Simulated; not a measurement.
Consider the following.

Relaxed hypothetical Ga (diamond):

```yaml
crystal:
  lattice:
    - [0.00000, 5.75792, 5.75792]
    - [2.87896, 2.87896, 5.75792]
    - [2.87896, 2.87896, 0.00000]
  atoms:
    - { symbol: Ga, position: [0.00000, 0.75000, 0.75000] }
    - { symbol: Ga, position: [0.50000, 0.75000, 0.75000] }
    - { symbol: Ga, position: [0.00000, 0.50000, 0.50000] }
    - { symbol: Ga, position: [0.50000, 0.50000, 0.50000] }
```

A phonon eigenvector at X = (0.5, 0.5, 0.0) is frozen into this cell: atom i moves by Q times the vector below, so Q is the largest atomic displacement, in Å. The cell is held. It is one choice among 2 degenerate patterns. (q is in reciprocal vectors of the primitive cell; the cell shown is doubled to hold the pattern.)

```tsv
atom	x	y	z
Ga1	0.000	0.000	-1.000
Ga2	0.000	0.000	1.000
```

Atoms not listed stay in place.

The numbers are results of PBEsol (plane waves to 420 eV, PAW, scalar-relativistic), not measurements. k mesh 14×14×14 (Γ-centred), Fermi-Dirac smearing 0.05 eV. The energy includes the smearing's −TS. With partly filled bands, energies and forces of such displacements shift with the k mesh and the smearing. Ga was placed on the diamond prototype; in this space group it isn't among the measured cells at hand, so it is a hypothetical phase, unless it forms under other conditions. Ga was relaxed with its symmetry unable to fall. The zero of ΔE is the undisplaced structure.

The scan covers Q from -0.280 to 0.280 Å in 13 points.

Task: Which space group does the distorted structure have?

Result: P-4m2 (No. 115), lowered from Fd-3m.

Task: What is the energy change at Q = 0.280 Å?

Result: 255 meV/cell.

Task: What harmonic wavenumber does the curvature at Q = 0 give?

Result: 117 cm⁻¹.

(A displaced cell: forces are minus the slopes of the energy, force constants its curvatures, and phonons follow from these.)
